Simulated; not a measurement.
An input:

Input:
```yaml
crystal:
  lattice:
    - [-2.1148187179, 2.1148187179, 4.9985960196]
    - [2.1148187179, -2.1148187179, 4.9985960196]
    - [2.1148187179, 2.1148187179, -4.9985960196]
  atoms:
    - { symbol: La, position: [0.0, 0.0, 0.0] }
    - { symbol: Si, position: [0.6416089856, 0.6416089856, 0.0] }
    - { symbol: Si, position: [0.3583910144, 0.3583910144, 0.0] }
    - { symbol: Ru, position: [0.25, 0.75, 0.5] }
    - { symbol: Ru, position: [0.75, 0.25, 0.5] }
kpoints:
  mp_grid: { grid: [14, 14, 14] }
hamiltonian:
  xc: r2scan
  pseudopotentials: { paw: { folder: ./paw }, kind: paw }
scf:
  occupations: { method: gaussian, width: 0.05 }
relax:
  f_tol: 0.01
  max_steps: 60
  cell: { stress_tol: 0.015 }
output: { eigenvalues: true }
```

Problem. How many symmetry operations and irreducible k-points will the run report?

Solution. 16 operations, 244 of 2744 k-points.

Problem. With a cutoff of 500 eV, how many plane waves at Γ?

Solution. 2275.

It took roughly 7 core-minutes on shared server cores.

Space group I4/mmm. The first step of the workflow began from a Materials Project structure, measured or hypothetical; the Crystallography Open Database files this formula in space group No. 139, but the cells were not matched. Whether it is the stable phase at ambient conditions was not checked. The r²SCAN relaxation kept the symmetry of its start; whether a distortion lowers the energy is not shown. No spin polarisation was allowed. Spin–orbit coupling is left out wherever it is not named.

Potentials: the earlier of the program's two PAW sets. The files were generated under PBE; for other functionals the program regenerates the frozen cores, and for LDA and PBEsol the local potential too.

The program is a plane-wave DFT code.
